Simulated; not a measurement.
Input:

Input:
```yaml
crystal:
  lattice:
    - [4.1539431059, 2.3982801704, 7.4243257037]
    - [-4.1539431059, 2.3982801704, 7.4243257037]
    - [0.0, -4.7965603407, 7.4243257037]
  atoms:
    - { symbol: Al, position: [0.3514382045, 0.3514382045, 0.3514382045] }
    - { symbol: Al, position: [0.6485617955, 0.6485617955, 0.6485617955] }
    - { symbol: Al, position: [0.142130513, 0.142130513, 0.142130513] }
    - { symbol: Al, position: [0.857869487, 0.857869487, 0.857869487] }
    - { symbol: Se, position: [0.0335282991, 0.7513509278, 0.4617496796] }
    - { symbol: Se, position: [0.9664717009, 0.2486490722, 0.5382503204] }
    - { symbol: Se, position: [0.4617496796, 0.0335282991, 0.7513509278] }
    - { symbol: Se, position: [0.5382503204, 0.9664717009, 0.2486490722] }
    - { symbol: Se, position: [0.7513509278, 0.4617496796, 0.0335282991] }
    - { symbol: Se, position: [0.2486490722, 0.5382503204, 0.9664717009] }
    - { symbol: O, position: [0.1849331404, 0.5250910057, 0.4897661604] }
    - { symbol: O, position: [0.8150668596, 0.4749089943, 0.5102338396] }
    - { symbol: O, position: [0.4897661604, 0.1849331404, 0.5250910057] }
    - { symbol: O, position: [0.5102338396, 0.8150668596, 0.4749089943] }
    - { symbol: O, position: [0.5250910057, 0.4897661604, 0.1849331404] }
    - { symbol: O, position: [0.4749089943, 0.5102338396, 0.8150668596] }
    - { symbol: O, position: [0.1229759075, 0.896923403, 0.2454104565] }
    - { symbol: O, position: [0.8770240925, 0.103076597, 0.7545895435] }
    - { symbol: O, position: [0.2454104565, 0.1229759075, 0.896923403] }
    - { symbol: O, position: [0.7545895435, 0.8770240925, 0.103076597] }
    - { symbol: O, position: [0.896923403, 0.2454104565, 0.1229759075] }
    - { symbol: O, position: [0.103076597, 0.7545895435, 0.8770240925] }
    - { symbol: O, position: [0.0113256397, 0.7981615176, 0.6289635142] }
    - { symbol: O, position: [0.9886743603, 0.2018384824, 0.3710364858] }
    - { symbol: O, position: [0.6289635142, 0.0113256397, 0.7981615176] }
    - { symbol: O, position: [0.3710364858, 0.9886743603, 0.2018384824] }
    - { symbol: O, position: [0.7981615176, 0.6289635142, 0.0113256397] }
    - { symbol: O, position: [0.2018384824, 0.3710364858, 0.9886743603] }
    - { symbol: O, position: [0.4812971743, 0.8194941588, 0.789955595] }
    - { symbol: O, position: [0.5187028257, 0.1805058412, 0.210044405] }
    - { symbol: O, position: [0.789955595, 0.4812971743, 0.8194941588] }
    - { symbol: O, position: [0.210044405, 0.5187028257, 0.1805058412] }
    - { symbol: O, position: [0.8194941588, 0.789955595, 0.4812971743] }
    - { symbol: O, position: [0.1805058412, 0.210044405, 0.5187028257] }
kpoints:
  mp_grid: { grid: [4, 4, 4] }
hamiltonian:
  xc: r2scan
  pseudopotentials: { kind: paw }
scf:
  occupations: { method: gaussian, width: 0.01 }
relax:
  f_tol: 0.01
  max_steps: 60
  cell: { stress_tol: 0.015 }
output: { eigenvalues: true }
```

Output (shortened):

```
Pseudopotential: Al, paw, valence charge 3
Pseudopotential: Se, paw, valence charge 16
Pseudopotential: O, paw, valence charge 6
Functional definition: r2SCAN
Crystal: 34 atoms, lattice volume = 443.781 Å³
Basis set: ecut = 500 eV, 11283 PW (Γ), exchange–correlation on 288×288×288 points (64 copies of the dense FFT grid, shifted against one another)
Bands: 160, of which v1, the nominal top of the filled ones, is band 126 counted from 1 (125 counted from 0)
Symmetry: 6 space group operations
Space group: R-3 (ITA 148), of the structure as read, at distance tolerance 7.6e-5 Å
k-points: 14 of 64
SCF 1 converged in 9 iterations: F = -48662.322738 eV  dr2 = 3.46e-8
relax step   1: F+E_penalty+E_count = -48662.32273772 eV  Δ(F+E_penalty+E_count) = +0.000e0 eV  max|allowed force component| = 8.953e-3 eV/Å  Δτ_max = 0.0000 Å  P = +0.007 GPa  Ω = 443.781 Å³  (9 SCF iters, dr2 threshold 1.00e-7 eV, accepted)
Crystal: 34 atoms, lattice volume = 443.897 Å³
SCF 2 converged in 6 iterations: F = -48662.322769 eV  dr2 = 8.57e-10
relax step   2: F+E_penalty+E_count = -48662.32276853 eV  Δ(F+E_penalty+E_count) = -3.081e-5 eV  max|allowed force component| = 5.346e-3 eV/Å  Δτ_max = 0.0008 Å  P = -0.005 GPa  Ω = 443.897 Å³  energy of the carried Pulay correction = -5.166e-5 eV  (6 SCF …
Crystal: 34 atoms, lattice volume = 444.131 Å³
Basis set: ecut = 500 eV, 11295 PW (Γ), exchange–correlation on 288×288×288 points (64 copies of the dense FFT grid, shifted against one another)
SCF 3 converged in 10 iterations: F = -48662.322754 eV  dr2 = 3.04e-12
relax step   3: F+E_penalty+E_count = -48662.32275378 eV  Δ(F+E_penalty+E_count) = +1.475e-5 eV  max|allowed force component| = 2.115e-3 eV/Å  Δτ_max = 0.0021 Å  P = +0.000 GPa  Ω = 444.131 Å³  energy of the carried Pulay correction = -1.557e-4 eV  (10 SCF iters, accepted)
Crystal: 34 atoms, lattice volume = 444.131 Å³
SCF 4 converged in 5 iterations: F = -48662.322905 eV  dr2 = 2.26e-11
relax step   4: F+E_penalty+E_count = -48662.32290504 eV  Δ(F+E_penalty+E_count) = -1.513e-4 eV  max|allowed force component| = 2.113e-3 eV/Å  Δτ_max = 0.0000 Å  P =  0.000 GPa  Ω = 444.131 Å³  stress off target by 1.35e-3 GPa  SCF on the basis re-selected at …
SCF converged after 5 iterations
Stability not checked: this state was not tested for a lower state beside it, because too few of the mixer's solves of this state at the end of the SCF gave a …
Free energy (F): -48662.322905 eV
Harris-Foulkes:  -48662.322905 eV  (|F-HF|=2.91e-11)
Internal energy: -48662.322905 eV  (E = F + TS)
E sigma→0 (E₀):  -48662.322905 eV
Fermi energy:    5.089451 eV
--- Per-component energies (eV) ---
  E_band       = -3729.021491
  E_kinetic    = 5057.700711
  E_local      = -30565.735539  (includes V_loc(G=0)·N_el)
  E_nonlocal   = -2314.531819
  E_hartree    = 13475.169854
  E_xc         = -2481.422283
  E_vxc        = -3290.375112  (∫ρ·V_xc dr)
  E_paw        = -17353.071294  (= ΣΔE_a)
  E_vpaw       = 223.768818  (= ΣTr[D̂ρ^β])
  E_aug_tail   = 0.024063  (compensation charges beyond the density's cutoff)
  E_vtau       = 209.787157  (kinetic-family band-sum trace: ∫τ·v_τ [+ j·A + Jᵃ·Aᵃ] dr)
  E_ewald      = -14468.860962
  E_core_change = -11.595636  (= ΣΔE_core)
  E_smearing   =  0.000000  (= −TS)
  E_closure    = 0.000000  (closes the sum)
  Σ components = -48662.322905   (vs F -48662.322905, Δ=0.00e0)
--- Forces (eV/Å), atoms counted from 1 ---
  atom   1  Al     0.00000000     0.00000000     0.00140781
  atom   2  Al     0.00000000     0.00000000    -0.00140781
  atom   3  Al     0.00000000     0.00000000    -0.00211318
  atom   4  Al     0.00000000     0.00000000     0.00211318
  atom   5  Se     0.00093099     0.00046995    -0.00026584
  atom   6  Se    -0.00093099    -0.00046995     0.00026584
  atom   7  Se    -0.00087249     0.00057129    -0.00026584
  atom   8  Se     0.00087249    -0.00057129     0.00026584
  atom   9  Se    -0.00005851    -0.00104124    -0.00026584
  atom  10  Se     0.00005851     0.00104124     0.00026584
  atom  11  O     -0.00085787     0.00011667     0.00090428
  atom  12  O      0.00085787    -0.00011667    -0.00090428
  atom  13  O      0.00032790    -0.00080127     0.00090428
  atom  14  O     -0.00032790     0.00080127    -0.00090428
  atom  15  O      0.00052997     0.00068460     0.00090428
  atom  16  O     -0.00052997    -0.00068460    -0.00090428
  atom  17  O     -0.00054565    -0.00088890    -0.00006377
  atom  18  O      0.00054565     0.00088890     0.00006377
  atom  19  O      0.00104263    -0.00002810    -0.00006377
  atom  20  O     -0.00104263     0.00002810     0.00006377
  atom  21  O     -0.00049698     0.00091700    -0.00006377
  atom  22  O      0.00049698    -0.00091700     0.00006377
  atom  23  O      0.00188089    -0.00053820    -0.00003879
  atom  24  O     -0.00188089     0.00053820     0.00003879
  atom  25  O     -0.00047435     0.00189800    -0.00003879
  atom  26  O      0.00047435    -0.00189800     0.00003879
  atom  27  O     -0.00140654    -0.00135980    -0.00003879
  atom  28  O      0.00140654     0.00135980     0.00003879
  atom  29  O     -0.00062165    -0.00065346     0.00048263
  atom  30  O      0.00062165     0.00065346    -0.00048263
  atom  31  O      0.00087674    -0.00021163     0.00048263
  atom  32  O     -0.00087674     0.00021163    -0.00048263
  atom  33  O     -0.00025509     0.00086509     0.00048263
  atom  34  O      0.00025509    -0.00086509    -0.00048263
  max |Σ_I F_I| component: 1.25e-18 eV/Å
--- Stress (GPa, compression-positive) ---
        0.000612      -0.000001       0.000000
        0.000001       0.000612       0.000000
        0.000000       0.000000      -0.001355
  P = ⅓ Tr σ =  0.0000 GPa ( 0.000 kbar)
--- Band table (eV; the first three rows and the last of 14) ---
  k-point 0: bands = ["-47.7273", "-47.7273", "-47.7273", "-47.7273", "-47.7273", "-47.7273", "-47.7203", "-47.7203", "-47.7203", "-47.7203", "-47.7202", "-47.7202", "-47.7002", "-47.7001", "-47.7001", "-47.7001", "-47.7001", "-47.7001", "-47.6517", …
  k-point 1: bands = ["-47.7273", "-47.7273", "-47.7273", "-47.7273", "-47.7273", "-47.7273", "-47.7203", "-47.7203", "-47.7203", "-47.7203", "-47.7202", "-47.7202", "-47.7002", "-47.7001", "-47.7001", "-47.7001", "-47.7001", "-47.7001", "-47.6517", …
  k-point 2: bands = ["-47.7273", "-47.7273", "-47.7273", "-47.7273", "-47.7273", "-47.7273", "-47.7203", "-47.7203", "-47.7203", "-47.7203", "-47.7202", "-47.7202", "-47.7001", "-47.7001", "-47.7001", "-47.7001", "-47.7001", "-47.7001", "-47.6517", …
  k-point 13: bands = ["-47.7273", "-47.7273", "-47.7273", "-47.7273", "-47.7273", "-47.7273", "-47.7203", "-47.7203", "-47.7203", "-47.7203", "-47.7202", "-47.7202", "-47.7002", "-47.7001", "-47.7001", "-47.7001", "-47.7001", "-47.7001", "-47.6517", …
--- Relaxed structure (3 steps of the walk, 3 accepted, 1 SCFs on fresh bases) ---
  F+E_penalty+E_count = -48662.32290504 eV   max|allowed force component| = 2.113e-3 eV/Å   (the final SCF, on the basis selected at the relaxed cell)
  cell:  # Å, volume = 444.1307 Å³
    - [4.15428169317274, 2.3984756538594927, 7.428964247849069]
    - [-4.15428169317274, 2.3984756538594927, 7.428964247849069]
    - [0.0, -4.796951307668954, 7.428964247865222]
  atoms:
    - { symbol: Al, position: [0.35138905390325664, 0.35138905390325664, 0.3513890539032567] }
    - { symbol: Al, position: [0.6486109460967434, 0.6486109460967434, 0.6486109460967433] }
    - { symbol: Al, position: [0.14220098548169052, 0.14220098548169052, 0.1422009854816905] }
    - { symbol: Al, position: [0.8577990145183095, 0.8577990145183095, 0.8577990145183094] }
    - { symbol: Se, position: [0.03354010813603969, 0.7513536140041646, 0.4617477937555944] }
    - { symbol: Se, position: [0.9664598918639602, 0.24864638599583538, 0.5382522062444056] }
    - { symbol: Se, position: [0.46174779375559427, 0.03354010813603958, 0.7513536140041646] }
    - { symbol: Se, position: [0.5382522062444057, 0.9664598918639603, 0.2486463859958355] }
    - { symbol: Se, position: [0.7513536140041646, 0.46174779375559427, 0.0335401081360398] }
    - { symbol: Se, position: [0.24864638599583538, 0.5382522062444056, 0.9664598918639602] }
    - { symbol: O, position: [0.1849403849870666, 0.5251764272345874, 0.4894213696009999] }
    - { symbol: O, position: [0.8150596150129334, 0.47482357276541254, 0.5105786303990001] }
    - { symbol: O, position: [0.4894213696009999, 0.18494038498706666, 0.5251764272345874] }
    - { symbol: O, position: [0.5105786303990002, 0.8150596150129334, 0.47482357276541265] }
    - { symbol: O, position: [0.5251764272345874, 0.48942136960099986, 0.18494038498706666] }
    - { symbol: O, position: [0.47482357276541254, 0.5105786303990001, 0.8150596150129334] }
    - { symbol: O, position: [0.12291578906788753, 0.8971422270749623, 0.2455923077238336] }
    - { symbol: O, position: [0.8770842109321125, 0.10285777292503773, 0.7544076922761663] }
    - { symbol: O, position: [0.24559230772383364, 0.12291578906788753, 0.8971422270749623] }
    - { symbol: O, position: [0.7544076922761664, 0.8770842109321124, 0.10285777292503756] }
    - { symbol: O, position: [0.8971422270749623, 0.2455923077238337, 0.12291578906788742] }
    - { symbol: O, position: [0.10285777292503762, 0.7544076922761662, 0.8770842109321128] }
    - { symbol: O, position: [0.011332334777336528, 0.7978283539531087, 0.6291248778705312] }
    - { symbol: O, position: [0.9886676652226636, 0.2021716460468912, 0.3708751221294686] }
    - { symbol: O, position: [0.6291248778705312, 0.011332334777336361, 0.7978283539531088] }
    - { symbol: O, position: [0.3708751221294686, 0.9886676652226635, 0.20217164604689108] }
    - { symbol: O, position: [0.7978283539531086, 0.6291248778705312, 0.011332334777336528] }
    - { symbol: O, position: [0.20217164604689114, 0.3708751221294686, 0.9886676652226636] }
    - { symbol: O, position: [0.48131204694983026, 0.8196382054587541, 0.7897705359618575] }
    - { symbol: O, position: [0.5186879530501698, 0.18036179454124593, 0.21022946403814244] }
    - { symbol: O, position: [0.7897705359618576, 0.48131204694983026, 0.8196382054587541] }
    - { symbol: O, position: [0.2102294640381424, 0.5186879530501698, 0.1803617945412459] }
    - { symbol: O, position: [0.8196382054587541, 0.7897705359618575, 0.4813120469498303] }
    - { symbol: O, position: [0.18036179454124587, 0.21022946403814238, 0.5186879530501699] }
```

Cost: roughly 11 core-minutes on shared cores.

The workflow started from a Materials Project entry (that database holds measured and hypothetical structures alike); the Crystallography Open Database copy checked does not list it. Whether it is the stable phase at ambient conditions was not checked. The cell was relaxed with r²SCAN under the symmetry of its start; its stability against distortions is not shown here. Scalar-relativistic: spin–orbit coupling is off unless named, which matters more the heavier the elements.

Potentials: the later of the program's two PAW sets.

The program is a plane-wave DFT code.
